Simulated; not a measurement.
HgSe:
```yaml
crystal:
  lattice:
    - [0.00000, 3.09161, 3.09161]
    - [3.09161, 0.00000, 3.09161]
    - [3.09161, 3.09161, 0.00000]
  atoms:
    - { symbol: Se, position: [0.75000, 0.75000, 0.75000] }
    - { symbol: Hg, position: [0.00000, 0.00000, 0.00000] }
```

Relaxed with r²SCAN. r²SCAN in a plane-wave PAW code gives no gap.

Question: What gap does HSE06 give on the same cell (PAW)?

Answer: It stays without a gap at the points solved. The hybrid was solved on a coarser mesh and at special points; its gap is the smallest among all of these. On such a mesh it can open a false gap in a semimetal.

| k | v1 r²SCAN | c1 r²SCAN | v1 HSE06 | c1 HSE06 |
|---|---|---|---|---|
| Γ | 0.00 | 0.00 | 0.00 | 0.00 |
| X | -2.15 | 2.99 | (withheld) | (withheld) |
| L | -0.90 | 1.40 | (withheld) | (withheld) |
| W | -2.29 | 3.77 | (withheld) | (withheld) |
| K | -1.76 | 3.18 | (withheld) | (withheld) |

Question: Top valence (v1) and lowest conduction level (c1) in eV from each method's valence maximum (which need not be a listed point): supply the withheld HSE06 values.

Answer: 
- K, v1 HSE06: -1.86
- K, c1 HSE06: 3.78
- L, v1 HSE06: -0.96
- L, c1 HSE06: 1.92
- W, v1 HSE06: -2.45
- W, c1 HSE06: 4.50
- X, v1 HSE06: -2.27
- X, c1 HSE06: 3.61

Cost on shared cores: the r²SCAN run (SCF on a 12×12×12 mesh, then bands and DOS) roughly 70 core-seconds, the HSE06 run (SCF on 6×6×6, then a few points) roughly 2.2 core-minutes; the tasks are unlike.

Space group F-43m (zinc blende). The cell was relaxed with r²SCAN under the symmetry of its start; of distortions, only those at the zone centre were tested. Scalar-relativistic: spin–orbit coupling is off unless named, which matters more the heavier the elements.

Potentials: the later of the program's two PAW sets.
